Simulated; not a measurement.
Given:

TiO₂ (anatase)

```xyz
6
Lattice="-1.8849 1.8849 4.7777 1.8849 -1.8849 4.7777 1.8849 1.8849 -4.7777" Properties=species:S:1:pos:R:3 pbc="T T T"
Ti     0.0000     0.0000     4.7777
Ti     1.8849     0.0000     2.3889
O      0.0000     0.0000     2.7953
O      1.8849     0.0000     0.4064
O      1.8849     0.0000     4.3713
O      0.0000     0.0000     6.7602
```

In this cell atom 6 (O, nearest neighbour Ti at 1.928 Å; its periodic images, 3.8 Å or more away, move with it) is moved by s along Cartesian [111], unit vector (0.577, 0.577, 0.577); all other atoms and the cell stay fixed.

All values below come from PBEsol (plane waves to 420 eV, PAW, scalar-relativistic). k mesh 10×10×10 (Γ-centred), Fermi-Dirac smearing 0.05 eV. Energies are smeared free energies. The PAW data are the program's earlier set. TiO2 is run without spin polarisation. TiO2 was relaxed with its symmetry unable to fall. The zero of ΔE is the undisplaced structure.

The scan covers s from -0.190 to 0.190 Å in 11 points.

Question: Is this a single well or a double well?

Answer: A single well with its minimum at or next to zero displacement.

Question: Is the energy the same for displacements of ±0.190 Å, and if not, which side lies higher?

Answer: Not even: the negative side lies higher at ±0.190 Å. With its periodic images moving along, the atom's site symmetry in this cell is mm2.

Question: What is the force constant k = d²E/ds² of this move at s = 0?

Answer: 10.2 eV/Å².

(For displaced atoms, the force is minus the slope of the energy, and its curvature is a force constant, which sets phonon frequencies.)
